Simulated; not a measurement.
Crystals of one structure type (CdI2 type), relaxed and computed with an electronic-structure code at the LDA level (PAW).

| crystal | a (Å) | V (Å³/atom) | ΔH_f (eV/atom) | gap (eV) |
|---|---|---|---|---|
| SiTe2 | 3.722 | 26.18 | 0.02 | none |
| NiTe2 | 3.795 | 21.26 | -0.27 | none |
| HfS2 | 3.557 | 20.74 | -1.61 | 0.58 |
| HfTe2 | ? | ? | ? | ? |

### Question
Complete the blanks.

### Answer

- HfTe2, a (Å): 3.837
- HfTe2, V (Å³/atom): 27.65
- HfTe2, ΔH_f (eV/atom): -0.82
- HfTe2, gap (eV): none

Standing as an ambient phase not checked: SiTe2, CdI2 type; NiTe2, CdI2 type; HfTe2, CdI2 type. Weakly bound layers, chains or molecules computed without a dispersion correction, so cells and soft constants are ill determined: SiTe2, CdI2 type; NiTe2, CdI2 type; HfS2, CdI2 type; HfTe2, CdI2 type. All cells were relaxed under the symmetry of their starts (and spin orders); stability against distortions was not tested throughout. Rows with no word on spin ran without spin polarisation. Spin–orbit coupling is left out wherever it is not named.

Potentials: the later of the program's two PAW sets.

Formation energies count from the lowest solids of the elements computed at the same level, not from gases.
